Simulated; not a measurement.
A run. Input:

Input:
```yaml
crystal:
  lattice:
    - [-2.5060010359, 2.5060010359, 6.030310422]
    - [2.5060010359, -2.5060010359, 6.030310422]
    - [2.5060010359, 2.5060010359, -6.030310422]
  atoms:
    - { symbol: Ba, position: [0.0, 0.0, 0.0] }
    - { symbol: In, position: [0.75, 0.25, 0.5] }
    - { symbol: In, position: [0.25, 0.75, 0.5] }
    - { symbol: In, position: [0.617262015, 0.617262015, 0.0] }
    - { symbol: In, position: [0.382737985, 0.382737985, 0.0] }
kpoints:
  mp_grid: { grid: [12, 12, 12] }
hamiltonian:
  xc: r2scan
  pseudopotentials: { kind: paw }
scf:
  occupations: { method: gaussian, width: 0.1 }
relax:
  f_tol: 0.01
  max_steps: 60
  cell: { stress_tol: 0.008 }
output: { eigenvalues: true }
```

Output (shortened):

```
Pseudopotential: Ba, paw, valence charge 10
Pseudopotential: In, paw, valence charge 13
Functional definition: r2SCAN
Crystal: 5 atoms, lattice volume = 151.482 Å³
Basis set: ecut = 500 eV, 3821 PW (Γ), exchange–correlation on 216×216×216 points (64 copies of the dense FFT grid, shifted against one another)
Bands: 38, of which v1, the nominal top of the filled ones, is band 31 counted from 1 (30 counted from 0)
Symmetry: 16 space group operations
Space group: I4/mmm (ITA 139), of the structure as read, at distance tolerance 5.3e-5 Å
k-points: 163 of 1728
SCF iter   1: F=—  HF=-28414.251435 eV  |F-HF|=—  |Δ(HF+E_count)|=         —  Δρ=7.05e-3  dr2=6.87e-2  dr2_τ=1.89e-2  ethr=1.77e-3  ⟨swp⟩=9.2  Hψ=32864  notcnv=0
preconditioner: auto → Kerker (q_TF=auto, 2.351 Å⁻¹)
SCF iter   2: F=—  HF=-28414.315651 eV  |F-HF|=—  |Δ(HF+E_count)|=   6.42e-2  Δρ=3.36e-3  dr2=2.59e-2  dr2_τ=4.18e-4  ethr=1.11e-4  ⟨swp⟩=2.3  Hψ=13188  notcnv=0  defer=329
SCF iter   3: F=—  HF=-28414.311163 eV  |F-HF|=—  |Δ(HF+E_count)|=   4.49e-3  Δρ=9.70e-4  dr2=4.58e-3  dr2_τ=5.84e-5  ethr=4.18e-5  ⟨swp⟩=2.1  Hψ=8309  notcnv=0  defer=329
SCF iter   4: F=—  HF=-28414.310472 eV  |F-HF|=—  |Δ(HF+E_count)|=   6.91e-4  Δρ=3.84e-4  dr2=3.71e-4  dr2_τ=2.88e-6  ethr=7.39e-6  ⟨swp⟩=2.0  Hψ=7498  notcnv=0  defer=329
SCF iter   5: F=—  HF=-28414.310444 eV  |F-HF|=—  |Δ(HF+E_count)|=   2.77e-5  Δρ=7.93e-5  dr2=1.43e-5  dr2_τ=4.53e-7  ethr=5.99e-7  ⟨swp⟩=2.4  Hψ=11021  notcnv=0  defer=329
SCF iter   6: F=—  HF=-28414.310448 eV  |F-HF|=—  |Δ(HF+E_count)|=   4.27e-6  Δρ=3.05e-5  dr2=2.57e-6  dr2_τ=9.22e-8  ethr=2.31e-8  ⟨swp⟩=2.0  Hψ=9640  notcnv=0  defer=329
SCF iter   7: F=—  HF=-28414.310449 eV  |F-HF|=—  |Δ(HF+E_count)|=   2.96e-7  Δρ=1.12e-5  dr2=5.20e-7  dr2_τ=9.55e-9  ethr=4.14e-9  ⟨swp⟩=3.0  Hψ=11049  notcnv=0  defer=329
SCF iter   8: F=-28414.310449 eV  HF=-28414.310449 eV  |F-HF|=3.21e-8  |Δ(HF+E_count)|=   4.27e-8  Δρ=3.92e-6  dr2=7.62e-8  dr2_τ=2.69e-9  ethr=1.61e-10  ⟨swp⟩=9.5  Hψ=36800  notcnv=0
SCF 1 converged in 8 iterations: F = -28414.310449 eV  dr2 = 7.62e-8
relax step   1: F+E_penalty+E_count = -28414.31044878 eV  Δ(F+E_penalty+E_count) = +0.000e0 eV  max|allowed force component| = 4.702e-3 eV/Å  Δτ_max = 0.0000 Å  P = +0.002 GPa  Ω = 151.482 Å³  (8 SCF iters, dr2 threshold 1.00e-7 eV, accepted)
Crystal: 5 atoms, lattice volume = 151.475 Å³
Basis set: ecut = 500 eV, 3823 PW (Γ), exchange–correlation on 216×216×216 points (64 copies of the dense FFT grid, shifted against one another)
iter 1 solved again at ethr=1.05e-8 eV; its pass at ethr=3.10e-3 eV (dr2=6.51e-6 eV) is discarded
SCF iter   1: F=—  HF=-28414.310419 eV  |F-HF|=—  |Δ(HF+E_count)|=         —  Δρ=4.02e-5  dr2=3.96e-6  dr2_τ=3.65e-5  ethr=1.05e-8  ⟨swp⟩=3.0  Hψ=35984  notcnv=0
preconditioner: auto → Kerker (q_TF=auto, 2.351 Å⁻¹)
SCF iter   2: F=—  HF=-28414.310517 eV  |F-HF|=—  |Δ(HF+E_count)|=   9.73e-5  Δρ=3.40e-5  dr2=2.38e-6  dr2_τ=2.33e-8  ethr=6.39e-9  ⟨swp⟩=2.9  Hψ=11875  notcnv=0
SCF iter   3: F=—  HF=-28414.310517 eV  |F-HF|=—  |Δ(HF+E_count)|=   5.73e-7  Δρ=1.61e-5  dr2=7.59e-7  dr2_τ=8.22e-9  ethr=3.84e-9  ⟨swp⟩=2.0  Hψ=6671  notcnv=0
SCF iter   4: F=—  HF=-28414.310518 eV  |F-HF|=—  |Δ(HF+E_count)|=   1.62e-7  Δρ=4.31e-6  dr2=3.84e-8  dr2_τ=9.65e-10  ethr=1.22e-9  ⟨swp⟩=2.0  Hψ=7744  notcnv=0
SCF iter   5: F=-28414.310518 eV  HF=-28414.310518 eV  |F-HF|=1.87e-9  |Δ(HF+E_count)|=   1.34e-8  Δρ=2.24e-6  dr2=9.49e-9  dr2_τ=3.63e-10  ethr=2.12e-11  ⟨swp⟩=5.7  Hψ=24434  notcnv=0
SCF 2 converged in 5 iterations: F = -28414.310518 eV  dr2 = 9.49e-9
relax step   2: F+E_penalty+E_count = -28414.31051752 eV  Δ(F+E_penalty+E_count) = -6.874e-5 eV  max|allowed force component| = 4.393e-3 eV/Å  Δτ_max = 0.0000 Å  P = +0.000 GPa  Ω = 151.475 Å³  energy of the carried Pulay correction = +1.573e-6 eV  (5 SCF …
Crystal: 5 atoms, lattice volume = 151.455 Å³
iter 1 solved again at ethr=1.04e-8 eV; its pass at ethr=3.10e-3 eV (dr2=6.42e-6 eV) is discarded
SCF iter   1: F=—  HF=-28414.310424 eV  |F-HF|=—  |Δ(HF+E_count)|=         —  Δρ=5.34e-5  dr2=5.92e-6  dr2_τ=7.80e-5  ethr=1.04e-8  ⟨swp⟩=3.0  Hψ=32806  notcnv=0
preconditioner: auto → Kerker (q_TF=auto, 2.351 Å⁻¹)
SCF iter   2: F=—  HF=-28414.310528 eV  |F-HF|=—  |Δ(HF+E_count)|=   1.04e-4  Δρ=3.74e-5  dr2=2.05e-6  dr2_τ=5.95e-8  ethr=9.55e-9  ⟨swp⟩=3.0  Hψ=11984  notcnv=0
SCF iter   3: F=—  HF=-28414.310528 eV  |F-HF|=—  |Δ(HF+E_count)|=   4.48e-7  Δρ=2.31e-5  dr2=1.01e-6  dr2_τ=9.99e-9  ethr=3.31e-9  ⟨swp⟩=1.0  Hψ=6194  notcnv=0
SCF iter   4: F=—  HF=-28414.310528 eV  |F-HF|=—  |Δ(HF+E_count)|=   1.90e-7  Δρ=4.45e-6  dr2=5.38e-8  dr2_τ=4.61e-10  ethr=1.62e-9  ⟨swp⟩=2.0  Hψ=7562  notcnv=0
SCF iter   5: F=—  HF=-28414.310529 eV  |F-HF|=—  |Δ(HF+E_count)|=   1.00e-8  Δρ=1.85e-6  dr2=1.16e-8  dr2_τ=3.01e-10  ethr=8.68e-11  ⟨swp⟩=2.0  Hψ=7409  notcnv=0
SCF iter   6: F=—  HF=-28414.310529 eV  |F-HF|=—  |Δ(HF+E_count)|=  4.69e-10  Δρ=1.10e-6  dr2=2.70e-9  dr2_τ=2.60e-11  ethr=1.86e-11  ⟨swp⟩=3.0  Hψ=11141  notcnv=0
SCF iter   7: F=-28414.310529 eV  HF=-28414.310529 eV  |F-HF|=4.37e-11  |Δ(HF+E_count)|=  4.84e-10  Δρ=5.14e-7  dr2=6.32e-10  dr2_τ=9.61e-12  ethr=1.25e-12  ⟨swp⟩=4.2  Hψ=22125  notcnv=0
SCF 3 converged in 7 iterations: F = -28414.310529 eV  dr2 = 6.32e-10
relax step   3: F+E_penalty+E_count = -28414.31052851 eV  Δ(F+E_penalty+E_count) = -1.099e-5 eV  max|allowed force component| = 3.358e-3 eV/Å  Δτ_max = 0.0012 Å  P = +0.001 GPa  Ω = 151.455 Å³  energy of the carried Pulay correction = +3.632e-6 eV  (7 SCF …
Crystal: 5 atoms, lattice volume = 151.455 Å³
iter 1 solved again at ethr=3.39e-7 eV; its pass at ethr=3.10e-3 eV (dr2=2.10e-4 eV) is discarded
SCF iter   1: F=—  HF=-28414.310529 eV  |F-HF|=—  |Δ(HF+E_count)|=         —  Δρ=1.65e-6  dr2=1.05e-9  dr2_τ=2.72e-9  ethr=3.39e-7  ⟨swp⟩=3.0  Hψ=49070  notcnv=0
preconditioner: auto → Kerker (q_TF=auto, 2.351 Å⁻¹)
SCF iter   2: F=—  HF=-28414.310526 eV  |F-HF|=—  |Δ(HF+E_count)|=   3.03e-6  Δρ=9.03e-7  dr2=4.17e-10  dr2_τ=1.25e-10  ethr=1.70e-12  ⟨swp⟩=4.0  Hψ=21076  notcnv=0
SCF iter   3: F=—  HF=-28414.310526 eV  |F-HF|=—  |Δ(HF+E_count)|=   4.62e-9  Δρ=2.64e-7  dr2=8.15e-11  dr2_τ=6.91e-12  ethr=1.00e-12  ⟨swp⟩=2.9  Hψ=11117  notcnv=0
SCF iter   4: F=—  HF=-28414.310526 eV  |F-HF|=—  |Δ(HF+E_count)|=  1.82e-10  Δρ=9.25e-8  dr2=1.08e-11  dr2_τ=1.20e-12  ethr=1.00e-12  ⟨swp⟩=1.0  Hψ=6201  notcnv=0
SCF iter   5: F=—  HF=-28414.310526 eV  |F-HF|=—  |Δ(HF+E_count)|=  4.00e-11  Δρ=3.16e-8  dr2=1.40e-12  dr2_τ=1.24e-13  ethr=1.00e-12  ⟨swp⟩=1.0  Hψ=6194  notcnv=0
SCF iter   6: F=-28414.310526 eV  HF=-28414.310526 eV  |F-HF|=2.18e-11  |Δ(HF+E_count)|=  1.09e-11  Δρ=7.93e-9  dr2=1.73e-13  dr2_τ=3.88e-15  ethr=1.00e-12  ⟨swp⟩=6.3  Hψ=30060  notcnv=0
SCF 4 converged in 6 iterations: F = -28414.310526 eV  dr2 = 1.73e-13
relax step   4: F+E_penalty+E_count = -28414.31052623 eV  Δ(F+E_penalty+E_count) = +2.274e-6 eV  max|allowed force component| = 3.356e-3 eV/Å  Δτ_max = 0.0000 Å  P = +0.001 GPa  Ω = 151.455 Å³  stress off target by 6.82e-4 GPa  SCF on the basis re-selected at …
basis re-selected at this cell: Δ(F+E_penalty+E_count) = +2.274e-6 eV, ΔP =  0.000 GPa vs the last step
the relaxation is at rest under the 16 symmetry operations that the run kept from its start: a minimum is not shown …
SCF converged after 6 iterations
Stability not checked: this state was not tested for a lower state beside it, because too few of the mixer's solves of this state at the end of the SCF gave a …
Free energy (F): -28414.310526 eV
Harris-Foulkes:  -28414.310526 eV  (|F-HF|=2.18e-11)
Internal energy: -28414.303474 eV  (E = F + TS)
E sigma→0 (E₀):  -28414.307000 eV
Entropy (-TS):   -0.007052 eV (-1.410 meV/atom)
Fermi energy:    9.649499 eV
--- Per-component energies (eV) ---
  E_band       = -208.100373
  E_kinetic    = 1138.790155
  E_local      = -5333.195711  (includes V_loc(G=0)·N_el)
  E_nonlocal   = 1521.371982
  E_hartree    = 2141.466155
  E_xc         = -962.775855
  E_vxc        = -577.951602  (∫ρ·V_xc dr)
  E_paw        = -21983.328984  (= ΣΔE_a)
  E_vpaw       = -1277.806781  (= ΣTr[D̂ρ^β])
  E_aug_tail   = 0.000029  (compensation charges beyond the density's cutoff)
  E_vtau       = 37.759249  (kinetic-family band-sum trace: ∫τ·v_τ [+ j·A + Jᵃ·Aᵃ] dr)
  E_ewald      = -4940.563844
  E_core_change = 3.932599  (= ΣΔE_core)
  E_smearing   = -0.007052  (= −TS)
  E_closure    =  0.000000  (closes the sum)
  Σ components = -28414.310526   (vs F -28414.310526, Δ=0.00e0)
  [band-id]    e_kinetic+e_local+e_nonlocal+2·e_hartree+e_vxc+e_vpaw+e_augmentation_tail+e_vtau = -208.100370   (vs E_band -208.100373, Δ=3.36e-6)
--- Forces (eV/Å), atoms counted from 1 ---
  atom   1  Ba     0.00000000     0.00000000     0.00000000
  atom   2  In     0.00000000     0.00000000     0.00000000
  atom   3  In     0.00000000     0.00000000     0.00000000
  atom   4  In     0.00000000     0.00000000     0.00335598
  atom   5  In     0.00000000     0.00000000    -0.00335598
  max |Σ_I F_I| component: 1.04e-17 eV/Å
--- Stress (GPa, compression-positive) ---
        0.000682       0.000000       0.000000
        0.000000       0.000682       0.000000
        0.000000       0.000000       0.000198
  P = ⅓ Tr σ = 0.0005 GPa (0.005 kbar)
--- Band table (eV; the first three rows and the last of 163) ---
  k-point 0: bands = ["-19.9163", "-5.8892", "-5.8415", "-5.8392", "-5.8392", "-5.7494", "-5.7322", "-5.6372", "-5.6372", "-5.5907", "-5.4701", "-5.4578", "-5.3997", "-5.3997", "-5.3735", "-5.3605", "-5.3446", "-5.2821", "-5.2773", "-5.2631", "-5.2631", …
  k-point 1: bands = ["-19.9158", "-5.8942", "-5.8398", "-5.8397", "-5.8188", "-5.7563", "-5.7490", "-5.6705", "-5.6190", "-5.5534", "-5.4701", "-5.4675", "-5.4030", "-5.3967", "-5.3904", "-5.3603", "-5.3541", "-5.3135", "-5.2773", "-5.2415", "-5.2285", …
  k-point 2: bands = ["-19.9145", "-5.9008", "-5.8439", "-5.8201", "-5.7861", "-5.7751", "-5.7718", "-5.7117", "-5.6041", "-5.5120", "-5.4844", "-5.4629", "-5.4528", "-5.4104", "-5.3697", "-5.3656", "-5.3464", "-5.3324", "-5.2760", "-5.2124", "-5.1942", …
  k-point 162: bands = ["-19.9161", "-5.8778", "-5.8312", "-5.7747", "-5.7747", "-5.7445", "-5.7445", "-5.7312", "-5.6446", "-5.6292", "-5.6209", "-5.5049", "-5.3735", "-5.3721", "-5.3721", "-5.3514", "-5.3361", "-5.2597", "-5.2163", "-5.2163", "-5.1848", …
--- Relaxed structure (3 steps of the walk, 3 accepted, 1 SCFs on fresh bases) ---
  F+E_penalty+E_count = -28414.31052623 eV   max|allowed force component| = 3.356e-3 eV/Å   (the final SCF, on the basis selected at the relaxed cell)
  cell:  # Å, volume = 151.4548 Å³
    - [-2.5036797938318127, 2.5036797938318127, 6.040398649960672]
    - [2.5036797938318127, -2.5036797938318127, 6.040398649960672]
    - [2.5036797938318127, 2.5036797938318127, -6.040398649960672]
  atoms:
    - { symbol: Ba, position: [0.0, 0.0, 0.0] }
    - { symbol: In, position: [0.7499999999999999, 0.24999999999999997, 0.49999999999999994] }
    - { symbol: In, position: [0.24999999999999997, 0.7499999999999999, 0.49999999999999994] }
    - { symbol: In, position: [0.6171616717074121, 0.6171616717074121, 0.0] }
    - { symbol: In, position: [0.38283832829258785, 0.38283832829258785, 0.0] }
```

Cost: about 6 core-minutes (a rough figure) on shared cores.

The workflow started from a Materials Project entry (that database holds measured and hypothetical structures alike); the Crystallography Open Database copy checked does not list it. Whether it is the stable phase at ambient conditions was not checked. The r²SCAN relaxation kept the symmetry of its start; its stability against distortions is not shown here. Scalar-relativistic: spin–orbit coupling is off unless named, which matters more the heavier the elements.

Potentials: the later of the program's two PAW sets.

The program is a plane-wave DFT code.
